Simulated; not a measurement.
MgBr₂ (CdI2 type, P-3m1), the unnamed program at the PBE level (PAW). The conduction-band minimum lies at Γ, with 1 equivalent valley. Second derivatives d²E/dk² of the lowest band at one valley (eV·Å²), along Cartesian directions:

| direction | d²E/dk² |
|---|---|
| [100] | 25.34 |
| [010] | 25.34 |
| [001] | 17.02 |
| [110] | 25.34 |
| [101] | 21.18 |
| [011] | 21.18 |

**Question.** Find the principal effective masses, the density-of-states mass and the conductivity mass.

**Answer.** Off-diagonal terms follow from H_xy = H[110] − (H_xx + H_yy)/2, and m*/mₑ = 7.620 eV·Å² over each eigenvalue: 0.30, 0.30, 0.45. One valley's DOS mass (m₁m₂m₃)^(1/3) = 0.34, conductivity mass 3/(Σ 1/mᵢ) = 0.34 mₑ.

**Question.** What effective density of states Nc follows at 300 K for parabolic valleys?

**Answer.** Nc = 2.509e19 × 1 × (0.34)^(3/2) ≈ 5.0e18 cm⁻³.

The workflow started from an entry of the Crystallography Open Database (COD). Whether it is the stable phase at ambient conditions was not checked. The cell was relaxed with PBE under the symmetry of its start; its stability against distortions is not shown here. The volume lies over 15 % above that of the usual cell of this phase: another minimum, or an error of the functional. A crystal of weakly bound layers computed without a dispersion correction: the cell and the soft elastic constants depend strongly on that. Scalar-relativistic: spin–orbit coupling is off unless named, which matters more the heavier the elements.

Potentials: the later of the program's two PAW sets.

Edges and masses are those of Kohn–Sham bands, whose gap is no quasiparticle gap.
